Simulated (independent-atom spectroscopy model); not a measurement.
HoNiGe₃: electron backscattering and penetration

Material: HoNiGe₃, density 8.306 g/cm³ (from a DFT-relaxed cell). Simulated by single-scattering Monte Carlo in a thick homogeneous target (6000 tracks per energy, so values carry statistical noise): Dirac partial-wave elastic cross sections of free atoms and continuous slowing down by the Joy-Luo formula, without straggling or secondary electrons. Tracks are followed down to 3 % of the beam energy or 100 eV, whichever is larger.

Beam tilt 0° from the normal.

```
beam (keV)  backscatter coefficient  mean exit energy / beam energy  depth holding 99 % of tracks (nm)  median deposition depth (nm)  radius holding 90 % of exits (nm)
         3                     0.36                            0.71                                 63                            18                                 30
         5                     0.35                            0.70                                130                            39                                 64
         7                     0.36                            0.71                                210                            65                                110
```

Run: 0.44 s of CPU time on 1 thread of Intel(R) Xeon(R) Processor @ 2.60GHz (shared host), peak memory 0.87 GiB.
